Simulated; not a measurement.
**MgCd₃S₄ and its competing phases**

Method: DFT PBE, scalar-relativistic, plane waves, PAW. All cells share a 420 eV cutoff and Γ-centred k meshes spaced at most about 0.3 Å⁻¹ (2π included). No spin polarisation.

Energies over the elements count from the elements' standard structures at the same level, with no fitted energy shifts.

All energies are static (0 K, no zero-point motion). The reference form of S is held partly by dispersion forces, which this level lacks.

The competitors are the elements and 11 reference phases of this chemical system (from databases or known types, among them CdS, Mg2Cd, Mg3Cd, Mg5Cd, MgCd, MgCd2, MgCd3, MgCdS2), relaxed at the same level; other known phases may be missing.

The candidate was reached from: Mg and Cd ordered on rock salt sites.

Space group Cmmm (No. 65). a = 7.692 Å, b = 10.871 Å, c = 3.846 Å, α = 90.00°, β = 90.00°, γ = 90.00°
| atom | site | symmetry | x | y | z |
| --- | --- | --- | --- | --- | --- |
| Mg | 2b | mmm | 0.5000 | 0.0000 | 0.0000 |
| Cd | 2a | mmm | 0.0000 | 0.0000 | 0.0000 |
| Cd | 4f | ..2/m | 0.2500 | 0.2500 | 0.5000 |
| S | 4i | m2m | 0.5000 | 0.7538 | 0.0000 |
| S | 4h | 2mm | 0.7416 | 0.0000 | 0.5000 |

The lowest competing mixture at this composition:

| phase | space group | source | share of atoms | ΔE_f (eV/atom) |
| --- | --- | --- | --- | --- |
| CdS | P6_3mc (No. 186) | COD | 0.7500 | -0.660 |
| MgS | Fm-3m (No. 225) | textbook type | 0.2500 | -1.444 |

Task: What are the hull's energy here, the candidate's formation energy and its margin?

Result: The hull lies at -0.856 eV/atom, the weighted sum of the last column. The candidate has -0.738 eV/atom, which is 118 meV/atom above it. The candidate matches no cell in the subsets of the Crystallography Open Database and the Materials Project at hand. It is metastable at best. Whether it is a true minimum wasn't tested by phonons.
